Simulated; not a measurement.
Starting cell, MgSe (rock salt):

```yaml
crystal:
  lattice:
    - [0.00000, 2.73608, 2.73608]
    - [2.73608, 0.00000, 2.73608]
    - [2.73608, 2.73608, 0.00000]
  atoms:
    - { symbol: Se, position: [0.00000, 0.00000, 0.00000] }
    - { symbol: Mg, position: [0.50000, 0.50000, 0.50000] }
```

In each cell atom 2 (Mg, nearest neighbour Se at 2.736 Å; its periodic images, 3.9 Å or more away, move with it) moves by s·(1.000, 0.000, 0.000) (along Cartesian x), the rest being held.

Level of theory: r2SCAN (plane waves to 500 eV, PAW, scalar-relativistic). k mesh 8×8×8 (Γ-centred), Fermi-Dirac smearing 0.05 eV. Energies are smeared free energies. MgSe was relaxed with its symmetry unable to fall. ΔE is measured from the undisplaced structure.

```json
[
 {"s (Å)": "-0.550", "ΔE (meV/cell)": "688"},
 {"s (Å)": "-0.440", "ΔE (meV/cell)": "358"},
 {"s (Å)": "-0.330", "ΔE (meV/cell)": "167"},
 {"s (Å)": "-0.220", "ΔE (meV/cell)": "63"},
 {"s (Å)": "-0.110", "ΔE (meV/cell)": "14"},
 {"s (Å)": "0.000", "ΔE (meV/cell)": "0"},
 {"s (Å)": "0.110", "ΔE (meV/cell)": "14"},
 {"s (Å)": "0.220", "ΔE (meV/cell)": "63"},
 {"s (Å)": "0.330", "ΔE (meV/cell)": "167"},
 {"s (Å)": "0.440", "ΔE (meV/cell)": "358"},
 {"s (Å)": "0.550", "ΔE (meV/cell)": "688"}
]
```

### Question
What force constant k = d²E/ds² at s = 0 does the table give?

### Answer
2.3 eV/Å². It is the second difference of the nearest points, corrected with the next pair.

### Question
With k = 2.27 eV/Å² from the forces, is the well harmonic out to s = 0.550 Å?

### Answer
½ks² = 344 meV/cell against the computed 688 meV/cell, so the well is stiffer than harmonic there.

(For displaced atoms, the force is minus the slope of the energy, and its curvature is a force constant, which sets phonon frequencies.)
